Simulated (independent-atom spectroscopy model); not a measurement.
# Angle-resolved photoemission from 6.1 nm B₄C on GaAs

Calculated: angle-resolved photoelectron peak ratio of a uniform film on a substrate, with effective attenuation lengths from TPP-2M inelastic mean free paths (nominal band gaps) corrected for elastic scattering by the single-scattering albedo, Dirac-Hartree-Slater cross sections, magic-angle geometry in the dipole approximation. Angles are from the surface normal. Film B₄C (2.27 g/cm³) on GaAs (5.32 g/cm³), photon energy 1486.7 eV, peaks B 1s (film) and Ga 2p3/2 (substrate).

Attenuation lengths: 2.96 nm for the film peak in the film, 1.06 nm for the substrate peak in the film and 0.826 nm in the substrate.

The ratio is R = R∞·[1 − exp(−d/(L_f cos θ))]/exp(−d/(L_s cos θ)), with L_f and L_s the first two lengths and R∞ = 0.3624 the ratio of the bulk signals, which holds the third.

```
emission angle (°)  film/substrate ratio
                 0                   101
                10                   111
                20                   149
                30                   257
```
